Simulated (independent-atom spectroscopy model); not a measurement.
## X-ray reflectivity of PbS / MgO / Si

Calculated: specular X-ray reflectivity by Parratt recursion with Névot-Croce roughness and Henke factors; no beam divergence or background; θ is the grazing angle of incidence, not 2θ. Photon energy 10000 eV; layers from the top.

```csv
layer,density (g/cm³),thickness (nm),roughness of its top (nm)
PbS,6.86,13.7,0.92
MgO,3.36,3.62,0.18
Si,2.33,substrate,0.95
```

```tsv
θ (°)	log₁₀ R
0.1	-0.03
0.15	-0.04
0.2	-0.08
0.25	-0.20
0.3	-0.62
0.35	-1.64
0.4	-1.87
0.45	-1.89
0.5	-2.17
0.55	-2.68
0.6	-3.34
0.65	-3.05
0.7	-2.90
0.75	-3.13
0.8	-3.92
0.85	-4.63
0.9	-3.71
0.95	-3.64
1	-3.97
1.05	-4.82
1.1	-4.85
1.15	-4.38
1.2	-4.37
1.25	-4.65
1.3	-5.12
1.35	-5.19
1.4	-4.96
1.45	-4.93
1.5	-5.08
1.55	-5.29
1.6	-5.36
1.65	-5.32
1.7	-5.32
1.75	-5.40
1.8	-5.51
1.85	-5.58
1.9	-5.60
1.95	-5.64
2	-5.70
2.05	-5.77
2.1	-5.82
2.15	-5.86
2.2	-5.91
2.25	-5.96
2.3	-6.01
2.35	-6.06
2.4	-6.10
2.45	-6.15
2.5	-6.19
2.55	-6.24
2.6	-6.29
2.65	-6.33
2.7	-6.37
2.75	-6.42
2.8	-6.46
2.85	-6.50
2.9	-6.55
2.95	-6.59
3	-6.63
3.05	-6.67
```

The reflectivity stays below one half from 0.3° on. Away from its ends the grid shows 5 minima deeper than 0.02 in log₁₀ R, and log₁₀ R is -6.7 at 3.05°.
